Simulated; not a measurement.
ZnPd:
```yaml
crystal:
  lattice:
    - [2.90099, 0.00000, 0.00000]
    - [0.00000, 2.90099, 0.00000]
    - [0.00000, 0.00000, 3.42939]
  atoms:
    - { symbol: Zn, position: [0.50000, 0.50000, 0.50000] }
    - { symbol: Pd, position: [0.00000, 0.00000, 0.00000] }
```

Relaxed with PBE. Special points in fractions of this cell's reciprocal vectors: Γ (0.000, 0.000, 0.000); X (0.000, 0.500, 0.000); M (0.500, 0.500, 0.000); Z (0.000, 0.000, 0.500); R (0.000, 0.500, 0.500); A (0.500, 0.500, 0.500).

Problem. List the band energies nearest the Fermi level at these points for DFT-PBE with spin–orbit coupling with PAW potentials.

Solution. In eV from the Fermi level; about four levels below and three above (degenerate sets whole), none deeper than 8.9 eV; points with the same levels are listed once.

```csv
k,below,above
Γ,-1.80 -1.80 -1.42 -1.42,3.41 3.41 8.20 8.20
X,-2.67 -2.67 -1.91 -1.91,0.52 0.52 10.01 10.01
M,-0.24 -0.24 -0.13 -0.13,4.53 4.53 5.75 5.75
Z,-1.53 -1.53 -1.48 -1.48,12.60 12.60 12.79 12.79
R,-1.42 -1.42 -0.84 -0.84,3.27 3.27 4.16 4.16
A,-1.54 -1.54 -0.73 -0.73,2.89 2.89 5.30 5.30
```

Space group P4/mmm (L1₀ or tetragonal B2). The workflow started from a Materials Project entry (that database holds measured and hypothetical structures alike); the Crystallography Open Database files this formula in space group No. 123, but the cells were not matched. Its standing as an ambient phase is unchecked. The PBE relaxation kept the symmetry of its start; of distortions, only those at the zone centre were tested. The run is not spin-polarised.

Potentials: the later of the program's two PAW sets.
